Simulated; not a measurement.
ZnSnO3 in space group R3c (No. 161; Zn on 6a, Sn on 6a, O on 18b) at seven volumes, DFT-PBEsol with PAW potentials, shape and atoms relaxed at each. One row is withheld.

| V (Å³/atom) | P (GPa) | gap on the k-mesh (eV) |
|---|---|---|
| 10.254 | ? | ? |
| 10.592 | 12.77 | 1.62 |
| 10.930 | 5.89 | 1.43 |
| 11.268 | 0.00 | 1.25 |
| 11.606 | -5.02 | 1.06 |
| 11.944 | -9.28 | 0.88 |
| 12.282 | -12.82 | 0.71 |

Fit the shown pressures and predict the withheld one.

Third-order Birch–Murnaghan: P = (3/2)B₀(x^(7/2) − x^(5/2))[1 + (3/4)(B′ − 4)(x − 1)] with x = (V₀/V)^(2/3). Least squares on the six rows gives V₀ = 11.267 Å³/atom, B₀ = 180.3 GPa, B′ = 4.44. At V = 10.254, x = 1.0648 and P = 20.95 GPa. The run itself gave 20.78 GPa.

Do the same for the gap.

A parabola in y = ln(V/V₀) gives E_g = 1.25 + (-6.1)y + (-1)y² eV; at y = -0.0942 that is 1.81 eV. The run gave 1.80 eV.

Symmetry was held in the PBEsol relaxation. Spin–orbit coupling is left out wherever it is not named.

Potentials: the later of the program's two PAW sets.
